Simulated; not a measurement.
Data:

Al2O3:
```yaml
crystal:
  lattice:
    - [2.36462, 1.36522, 4.29698]
    - [-2.36462, 1.36522, 4.29698]
    - [0.00000, -2.73043, 4.29698]
  atoms:
    - { symbol: Al, position: [0.35203, 0.35203, 0.35203] }
    - { symbol: Al, position: [0.14797, 0.14797, 0.14797] }
    - { symbol: Al, position: [0.64797, 0.64797, 0.64797] }
    - { symbol: Al, position: [0.85203, 0.85203, 0.85203] }
    - { symbol: O, position: [0.55587, 0.94413, 0.25000] }
    - { symbol: O, position: [0.25000, 0.55587, 0.94413] }
    - { symbol: O, position: [0.94413, 0.25000, 0.55587] }
    - { symbol: O, position: [0.44413, 0.05587, 0.75000] }
    - { symbol: O, position: [0.75000, 0.44413, 0.05587] }
    - { symbol: O, position: [0.05587, 0.75000, 0.44413] }
```

This is the LDA-relaxed structure.

### Question
All from plane-wave PAW LDA, unless another level is named. Give the static dielectric constant ε0 (ions relaxed, cell fixed).

### Answer
9.37 (xx = yy), 11.3 (zz).

### Question
Next, the electronic dielectric constant ε∞ (DFPT)?

### Answer
3.25 (xx = yy), 3.21 (zz).

### Question
Next, the Born charges (a third of the trace)?

### Answer
Al +2.95, O -1.97 e.

Space group R-3c (corundum). The cell was relaxed with LDA under the symmetry of its start; phonons on a q-mesh show no instability.

Potentials: the later of the program's two PAW sets.
